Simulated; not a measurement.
A starting guess for BaTe:

```
CELL_PARAMETERS angstrom
      0.00000     3.49300     3.49300
      3.49300     0.00000     3.49300
      3.49300     3.49300     0.00000
ATOMIC_POSITIONS crystal
  Ba 0.00000 0.00000 0.00000
  Te 0.50000 0.50000 0.50000
```

Q: What pressure does PBE in a plane-wave PAW code find here?

A: 1.0 GPa.

Q: Cell and atoms are relaxed under the start's symmetry. What changes?

A: The volume grows by 3.4 % and the energy changes by -5 meV/atom; space group Fm-3m. Structure at the end of this first relaxation, on a coarse k-mesh:
```
CELL_PARAMETERS angstrom
      0.00000     3.53197     3.53197
      3.53197     0.00000     3.53197
      3.53197     3.53197     0.00000
ATOMIC_POSITIONS crystal
  Ba 0.00000 0.00000 0.00000
  Te 0.50000 0.50000 0.50000
```

The cell was relaxed with PBE under the symmetry of its start. Spin–orbit coupling is left out wherever it is not named.

Potentials: the later of the program's two PAW sets.
